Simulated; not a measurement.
SiMo3 — field gradients at the nuclei

The cell is a structure deposited in the COD, whose atoms a relaxation with PBE at fixed cell left in place.

Space group Pm-3n (No. 223); a = 4.8930 Å.

| site | Wyckoff | site symmetry | x | y | z |
| --- | --- | --- | --- | --- | --- |
| Si | 2a | m-3. | 0.0000 | 0.0000 | 0.0000 |
| Mo | 6c | -4m.2 | 0.2500 | 0.0000 | 0.5000 |

One atom of each set is listed.

Method: Kohn–Sham DFT, PBE, plane waves and PAW, scalar-relativistic, 420 eV cutoff, Γ-centred 10×10×10 k-points, Fermi–Dirac smearing 0.05 eV.

C_Q = eQV_zz/h, which is 24.18 MHz for Q = 1 b and V_zz = 10²¹ V/m²; η = (V_xx − V_yy)/V_zz.

97Mo: I = 5/2, Q = 255.0 mb. Q values from Pyykkö, Mol. Phys. 116, 1328 (2018).

Problem. What field gradients does the calculation give at each kind of site?

Solution. 

| site | atoms | first shell | V_xx, V_yy, V_zz (10²¹ V/m²) | η | C_Q (MHz) |
| --- | --- | --- | --- | --- | --- |
| Si | 2 | 12 Mo at 2.74 Å | 0.00, 0.00, 0.00 | – | – |
| Mo | 6 | 10 Mo at 2.45–3.00 Å, 4 Si at 2.74 Å | -1.95, -1.95, 3.91 | 0.00 | 24.1 |

An axis of threefold or higher order runs through Mo, so V_zz lies along it and η is zero. Si sits on a cubic site, where every gradient vanishes.

Si has no stable isotope with a ground-state quadrupole moment in the table, so no C_Q is given.

With no gap above 0.1 eV, as in a metal, the gradients can converge slowly in k. Without spin–orbit coupling (the program notes it for Mo) the gradients can shift by some per cent, and by up to a factor of two, as the program warns.

The run behind this (8 atoms in its input) needed 15 s on one thread of Intel Xeon 6975P-C (Granite Rapids), with a peak memory of 0.64 GiB. The command was `dft run input.yaml --threads 1 --pin off --max-ram 3072MiB --backend cpu --events-out ev --progress --plain --runs-dir out`. The host was shared, so the time is rough. The program was a development build.
